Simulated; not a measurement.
LiCu₂P₂ in space group I4/mmm (No. 139; P on 4e, Cu on 4d, Li on 2a) at seven volumes, PBE in a plane-wave PAW code, shape and atoms relaxed at each. One row is withheld.

| V (Å³/atom) | P (GPa) |
|---|---|
| 13.180 | ? |
| 13.614 | 6.39 |
| 14.049 | 2.94 |
| 14.483 | 0.00 |
| 14.918 | -2.49 |
| 15.352 | -4.58 |
| 15.786 | -6.35 |

Q: Fit the shown pressures and predict the withheld one.

A: P = (3/2)B₀(x^(7/2) − x^(5/2))[1 + (3/4)(B′ − 4)(x − 1)] with x = (V₀/V)^(2/3). Least squares on the six rows gives V₀ = 14.483 Å³/atom, B₀ = 89.7 GPa, B′ = 4.56. At V = 13.180, x = 1.0649 and P = 10.49 GPa. The run itself gave 10.49 GPa.

The workflow started from an entry of the Crystallography Open Database (COD). Its standing as an ambient phase is unchecked. The cell was relaxed with PBE under the symmetry of its start; its stability against distortions is not shown here. The run is not spin-polarised.

Potentials: the later of the program's two PAW sets.
